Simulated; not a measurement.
How the vibrations of ZrSc change with volume

The calculation used an electronic-structure code, DFT LDA, scalar-relativistic, plane waves, PAW. Settings: 420 eV plane-wave cutoff, Γ-centred 15×15×8 mesh, Fermi-Dirac smearing of 0.15 eV. No spin polarisation. Phonons by linear response, acoustic sum rule imposed.

Relaxed structure:
```yaml
crystal:
  lattice:
    - [3.17328, 0.00000, 0.00000]
    - [-1.58664, 2.74814, 0.00000]
    - [0.00000, 0.00000, 5.05286]
  atoms:
    - { symbol: Zr, position: [0.66667, 0.33333, 0.00000] }
    - { symbol: Sc, position: [0.00000, 0.00000, 0.50000] }
```

In a metal, frequencies depend on the k mesh and the smearing, soft modes most.

Cells at 0.98 and 1.02 times the equilibrium volume were relaxed in shape and atoms as far as symmetry leaves them free; γ = −d ln ν / d ln V, modes matched by rank.

Question: Give the optical frequencies at Γ (cm⁻¹) at the three volumes and the mode Grüneisen parameters.

Answer:
```
0.98 V    V  1.02 V      γ  degeneracy
   102  103     104  -0.40           2
   178  170     162   2.28           1
```

Question: What pressures hold the two strained cells, and what bulk modulus follows?

Answer: 1.69 GPa at 0.98 V and -1.56 GPa at 1.02 V, so B = −dP/d ln V ≈ 81 GPa.

Wall time of the runs, where recorded: LDA fixed-volume relaxation (2 runs, 2 atoms), 22 to 24 s each; LDA cell relaxation (2 atoms), 43 s; LDA phonon run (3 runs), 72 to 74 s each. They ran on one thread (processor not recorded). Each time covers all that its run computed. The program was a development build.
